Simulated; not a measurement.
From formation energies to a reaction energy: BiSbSe

The calculation used DFT PBE, scalar-relativistic, plane waves, PAW. Settings: cutoff 420 eV, Γ-centred meshes spaced at most about 0.3 Å⁻¹, and about 0.25 Å⁻¹ or finer for metals (2π included), Gaussian smearing. No spin polarisation.

Energies over the elements count from the elements' standard structures at the same level, with no fitted energy shifts.

Temperature and zero-point effects are left out. Weakly bound directions are ill-defined at this level, which has no dispersion term (Bi2Se3 R-3m). Spin–orbit coupling, which can matter for Bi and Sb, is left out. The reference form of Se is held partly by dispersion forces, which this level lacks.

A trial sheet of BiSbSe (reached from: MoSeS type; relaxed: layer group p3m1 (No. 69), a = 3.707 Å, b = 3.707 Å, γ = 120.0°, thickness 4.53 Å between the outermost nuclei) has a formation energy of 0.206 eV/atom. At its composition the lowest mixture among the elements and 10 reference phases computed alike (others may be missing) consists of these:

```json
{"phase": "Sb (solid)", "source": "element", "ΔE_f (eV/atom)": "-0.002"}
{"phase": "BiSb (R3m)", "source": "Materials Project", "ΔE_f (eV/atom)": "-0.008"}
{"phase": "Bi2Se3 (R-3m)", "source": "Materials Project", "ΔE_f (eV/atom)": "-0.392"}
```

The lowest database cell of Sb (-0.002) lies slightly below the reference, hence the non-zero entry.

Q: Write the balanced decomposition and find its energy per atom, per formula unit and per mole of formula units.

A: Balancing Bi, Sb and Se gives 3 BiSbSe → 2 Sb + BiSb + Bi2Se3. The left side holds 9 atoms, and the products take 2/9 (Sb), 2/9 (BiSb) and 5/9 (Bi2Se3) of them. The mixture therefore lies at 2/9 × (-0.002) + 2/9 × (-0.008) + 5/9 × (-0.392) = -0.220 eV/atom. The reaction energy is -0.220 − (0.206) = -0.426 eV/atom. Times 3 atoms that is -1.278 eV per BiSbSe, and times 96.485 it is -123 kJ per mole of BiSbSe. Decomposition is downhill, so the trial structure is unstable against this mixture. The rivals are bulk phases, so the margin includes the cost of making a free sheet.
